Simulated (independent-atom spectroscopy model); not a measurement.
# X-ray reflectivity of Nb₂O₅ / TaN / MgO

Simulated: specular X-ray reflectivity by Parratt recursion with Névot-Croce roughness and Henke factors; no beam divergence or background; θ is the grazing angle of incidence, not 2θ. Photon energy 10000 eV; layers from the top.

```
layer  density (g/cm³)  thickness (nm)  roughness of its top (nm)
Nb₂O₅             4.36            4.07                        0.2
  TaN             12.4            4.34                       0.67
  MgO             3.58       substrate                       0.72
```

```
θ (°)  log₁₀ R
  0.1    -0.02
 0.15    -0.03
  0.2    -0.06
 0.25    -0.20
  0.3    -0.38
 0.35    -0.64
  0.4    -0.98
 0.45    -1.41
  0.5    -1.87
 0.55    -2.20
  0.6    -2.27
 0.65    -2.30
  0.7    -2.41
 0.75    -2.60
  0.8    -2.90
 0.85    -3.26
  0.9    -3.52
 0.95    -3.48
    1    -3.37
 1.05    -3.34
  1.1    -3.41
 1.15    -3.58
  1.2    -3.87
 1.25    -4.34
  1.3    -5.17
 1.35    -5.38
  1.4    -4.75
 1.45    -4.50
  1.5    -4.44
 1.55    -4.48
  1.6    -4.58
 1.65    -4.69
  1.7    -4.78
 1.75    -4.82
  1.8    -4.83
 1.85    -4.85
  1.9    -4.90
 1.95    -4.98
    2    -5.10
 2.05    -5.22
```

The reflectivity stays below one half from 0.3° on. Away from its ends the grid shows 2 minima deeper than 0.02 in log₁₀ R, and log₁₀ R is -5.2 at 2.05°.
